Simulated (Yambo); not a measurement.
Yambo run on Na2Se (anti-fluorite, space group Fm-3m, No. 225). The wavefunctions are PBE (stringent potentials; Quantum ESPRESSO, PseudoDojo norm-conserving, 104 Ry, no spin-orbit coupling) ones on a 4×4×4 mesh (21 occupied bands); a = b = c = 4.789 Å, α = β = γ = 60.00°.

Yambo input:

```
rim_cut
gw0
dyson
el_el_corr
HF_and_locXC
ppa
em1d
RandQpts= 1000000
RandGvec= 1 Ry
EXXRLvcs= 104 Ry
VXCRLvcs= 416 Ry
Chimod= "HARTREE"
% BndsRnXp
 12 | 339 |
%
NGsBlkXp= 15 Ry
% LongDrXp
 1.0 | 1.0 | 1.0 |
%
PPAPntXp= 27.2114 eV
% GbndRnge
 1 | 339 |
%
GTermKind= "none"
DysSolver= "n"
ExtendOut
% QPkrange
 1 | 1 | 21 | 22 |
%
```

k points by index: 1 = Γ.

The o-*.qp file then holds:

```
#    K-point    Band    Eo [eV]    E [eV]    E-Eo [eV]    Vxc [eV]    Vnlxc [eV]    Sc|Eo [eV]    Sc|E [eV]    dSc/dw|Eo [eV]    Re(Z)    Im(Z)
#
    1    21    0.000000    -1.246415    -1.246415    -13.03234    -15.94765    1.331710    1.668890    -7.360255    0.787097    -0.001844
    1    22    2.113244    2.351938    0.238694    -7.962844    -4.828690    -2.847016    -2.895459    -5.519550    0.831363    -0.001492
```
(The two width columns are left out.) Convergence of these settings isn't established.

Geometry relaxed with PBEsol.
